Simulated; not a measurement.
**CdS₅ and its competing phases**

Computed with an electronic-structure code, DFT PBE, scalar-relativistic, plane waves, PAW. Settings: cutoff 420 eV, Γ-centred meshes spaced at most about 0.3 Å⁻¹, and about 0.25 Å⁻¹ or finer for metals (2π included), Gaussian smearing. No spin polarisation.

Formation energies are uncorrected and refer to the elements' standard structures at the same level.

These are static total energies at zero pressure. The reference form of S is held partly by dispersion forces, which this level lacks.

The competitors are the elements and 3 reference phases of this chemical system (from databases or known types: Cd2S, CdS, CdS2), relaxed at the same level; other known phases may be missing.

The candidate was reached from: YMg5 type (P-62m).

```cif
data_structure
_symmetry_space_group_name_H-M 'P-62m'
_symmetry_Int_Tables_number 189
_cell_length_a 6.0999
_cell_length_b 6.0999
_cell_length_c 3.4841
_cell_angle_alpha 90.000
_cell_angle_beta 90.000
_cell_angle_gamma 120.000
_cell_volume 112.27
loop_
_atom_site_label
_atom_site_type_symbol
_atom_site_symmetry_multiplicity
_atom_site_Wyckoff_symbol
_atom_site_fract_x
_atom_site_fract_y
_atom_site_fract_z
_atom_site_occupancy
Cd1 Cd 1 b 0.00000 0.00000 0.50000 1
S1 S 3 f 0.00000 0.62768 0.00000 1
S2 S 2 d 0.66667 0.33333 0.50000 1
```

The lowest competing mixture at this composition:

| phase | space group | source | share of atoms | ΔE_f (eV/atom) |
| --- | --- | --- | --- | --- |
| S | - | element | 0.6667 | -0.0011 |
| CdS | P6_3mc (No. 186) | COD | 0.3333 | -0.660 |

The lowest database cell of S (-0.0011) lies slightly below the reference, hence the non-zero entry.

Problem. What are the hull's energy here, the candidate's formation energy and its margin?

Solution. The hull lies at -0.221 eV/atom, the weighted sum of the last column. The candidate has 0.525 eV/atom, which is 0.75 eV/atom above it. The candidate matches no cell in the subsets of the Crystallography Open Database and the Materials Project at hand. The margin is far too high for a likely synthesis.
